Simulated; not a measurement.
An input:

Input:
```yaml
crystal:
  lattice:
    - [4.8835367859, 0.0, 0.0]
    - [0.0, 4.8835367859, 0.0]
    - [0.0, 0.0, 4.8835367859]
  atoms:
    - { symbol: Si, position: [0.5, 0.5, 0.5] }
    - { symbol: Si, position: [0.0, 0.0, 0.0] }
    - { symbol: Mo, position: [0.0, 0.5, 0.25] }
    - { symbol: Mo, position: [0.0, 0.5, 0.75] }
    - { symbol: Mo, position: [0.25, 0.0, 0.5] }
    - { symbol: Mo, position: [0.75, 0.0, 0.5] }
    - { symbol: Mo, position: [0.5, 0.25, 0.0] }
    - { symbol: Mo, position: [0.5, 0.75, 0.0] }
kpoints:
  mp_grid: { grid: [9, 9, 9] }
  band_path:
    path:
      - [[0.0, 0.0, 0.0], [0.0, 0.5, 0.0], [0.5, 0.5, 0.0], [0.0, 0.0, 0.0], [0.5, 0.5, 0.5], [0.0, 0.5, 0.0]]  # Γ-X-M-Γ-R-X
      - [[0.5, 0.5, 0.5], [0.5, 0.5, 0.0]]  # R-M
    npoints: 18
hamiltonian:
  xc: r2scan
  pseudopotentials: { paw: { folder: ./paw }, kind: paw }
scf:
  n_extra_bands: 16
  convergence: { dr2_threshold: 0.0000000001 }
  occupations: { method: gaussian, width: 0.05 }
checkpoint: { write: metal.run }
output:
  forces: true
  stress: true
  eigenvalues: true
  cutoff_correction: 700 eV
  dos:
    e_range: [-15.0, 12.0]
    de: 0.05
    nscf_kmesh: { grid: [13, 13, 13] }
    projected: { site_lists: { cell: [Mo, Si] } }
```

### Question
How many symmetry operations and irreducible k-points will the run report?

### Answer
48 operations, 35 of 729 k-points.

### Question
With a cutoff of 500 eV, how many plane waves at Γ?

### Answer
2945.

It took around 2.1 core-minutes (rough) on shared server cores.

Space group Pm-3n (A15 (Cr3Si type)). The r²SCAN relaxation kept the symmetry of its start. The run is not spin-polarised.

Potentials: the earlier of the program's two PAW sets. The files were generated under PBE; for other functionals the program regenerates the frozen cores, and for LDA and PBEsol the local potential too.

The program is a plane-wave DFT code.
